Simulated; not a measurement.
Input and command of a plane-wave DFT calculation:

```yaml
crystal:
  lattice:
    - [0.0, 3.8514322731, 3.8514322731]
    - [3.8514322731, 0.0, 3.8514322731]
    - [3.8514322731, 3.8514322731, 0.0]
  atoms:
    - { symbol: Rb, position: [0.5, 0.5, 0.5] }
    - { symbol: Rb, position: [0.75, 0.75, 0.75] }
    - { symbol: Hg, position: [0.0, 0.0, 0.0] }
    - { symbol: Hg, position: [0.25, 0.25, 0.25] }
basis:
  ecutwfc: 500
kpoints:
  mp_grid: { grid: [4, 4, 4] }
hamiltonian:
  xc: r2scan
scf:
  occupations: { method: gaussian, width: 0.1 }
output:
  forces: true
  stress: true
  eigenvalues: true
```

```bash
dft run input.yaml --threads 1 --pin off --max-ram 2560MiB --backend cpu --events-out ev --progress --plain --runs-dir out
```

Processor: Arm Neoverse V2, 1 thread, on a host shared with other jobs.

Problem. Estimate time, memory and problem size.

Solution. About 4.8 s on 1 thread of Arm Neoverse V2, on a shared host, peak memory 0.6 GiB. It solves 35 bands at 8 k points (the mesh reduced by symmetry) with about 2891 plane waves, in 6 SCF iterations.
